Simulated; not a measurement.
# Two-dimensional ScGe2N4, first-principles data

ScGe2N4:
```
CELL_PARAMETERS angstrom
      3.12346     0.00000     0.00000
     -1.56173     2.70499     0.00000
      0.00000     0.00000    41.00000
ATOMIC_POSITIONS crystal
  N  0.33333 0.66667 0.40994
  Ge 0.66667 0.33333 0.42447
  N  0.66667 0.33333 0.47022
  Sc 0.00000 0.00000 0.50000
  N  0.33333 0.66667 0.52978
  Ge 0.33333 0.66667 0.57553
  N  0.66667 0.33333 0.59006
```
The layer is periodic in x and y and isolated along z.

Method: PBE (plane waves, PAW). Lattice and atoms are relaxed at this level; other levels are named.

### Structure

- In-plane lattice: a = 3.123 Å
- Distance between the outermost nuclei: 7.38 Å

### Electronic structure

- Electronic character = metallic
- Work function = 7.09 eV
- Gap with spin–orbit coupling = none

### Phonons

* **Highest zone-centre frequency**: 94.3 meV
* **Dynamical stability at Γ**: no clearly imaginary mode

Space group P-3m1 (MA2Z4 (octahedral core, outer Z over the far inner Z)-type). The layer was typed in or built on a layer type; whether it exists free-standing was not checked. The PBE relaxation kept the symmetry of its start. The workflow began spin-polarised and lost its moments. The cell computed holds one Sc atom, so no antiferromagnetic order between Sc atoms was within reach. As this level gives no gap, phonon frequencies hold no LO–TO term and depend on the k-mesh and smearing (Fermi–Dirac, 0.1 eV here). Spin–orbit coupling is left out wherever it is not named.

Potentials: the later of the program's two PAW sets.
